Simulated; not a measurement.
TiGeO in space group P4/nmm (No. 129; Ti on 2c, Ge on 2a, O on 2c) under volume change, plane-wave PAW r²SCAN, shape and atoms relaxed at each volume.

```tsv
V (Å³/atom)	E − E(relaxed) (meV/atom)	P (GPa)
11.500	55.4	17.19
11.879	…	…
12.258	5.4	4.70
12.637	0.0	0.00
13.016	…	…
13.396	17.6	-6.97
13.775	37.2	-9.46
```

Some entries are withheld; supply them.


- 13.016, E − E(relaxed) (meV/atom): 4.7
- 13.016, P (GPa): -3.84
- 11.879, E − E(relaxed) (meV/atom): 23.0
- 11.879, P (GPa): 10.37

What does a third-order Birch–Murnaghan fit give for V₀, B₀ and B′?

V₀ = 12.64 Å³/atom, B₀ = 140 GPa, B′ = 5.6.

The start of the workflow was typed in or built on a structure type; neither database checked (COD, Materials Project) lists it. Whether it is the stable phase at ambient conditions was not checked. The cell was relaxed with r²SCAN under the symmetry of its start; whether a distortion lowers the energy is not shown. The initial relaxation was spin-polarised and left about 0.18 μB on each Ti on a 7×7×3 k-mesh; the tabulated points (12×12×6 mesh) were run with no moments set and describe the non-magnetic state. The volume moved by -18 % from the start of the relaxation.

Potentials: the earlier of the program's two PAW sets. The files were generated under PBE; for other functionals the program regenerates the frozen cores, and for LDA and PBEsol the local potential too.
